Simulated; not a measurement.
SnICl, in the lowest of the structures calculated here: Pnma (No. 62), oP12; a = 8.8364 Å, b = 4.4003 Å, c = 10.4907 Å, α = β = γ = 90.00°; Sn 4c (0.125, 0.750, 0.349); I 4c (0.002, 0.250, 0.174); Cl 4c (0.142, 0.250, 0.550). The numbers are results of r2SCAN (plane waves to 500 eV, PAW, scalar-relativistic), not measurements. Element references, the lowest calculated here: Sn (Fd-3m), I (Cmce), Cl (Cmce); gases are represented by their molecular solids.

Total energies (eV/atom, σ → 0; comparable only within this code, potentials and settings):

| phase | E (eV/atom) |
|---|---|
| SnICl (Pnma) | -4884.241 |
| Sn (Fd-3m) | -6038.640 |
| I (Cmce) | -7528.023 |
| Cl (Cmce) | -1083.625 |

Question: What is the formation energy of this Pnma form of SnICl from the elements?

Answer: E_f = -4884.241 − [1 × (-6038.640) + 1 × (-7528.023) + 1 × (-1083.625)] / 3 = -0.81 eV/atom (-2.4 eV per formula unit).

Static energies, no anion corrections, no zero-point energy. Values are rounded to 0.01 eV/atom. Spin-orbit coupling is missing from these energies, which matters for elements this heavy. The compounds carry no spin polarisation.
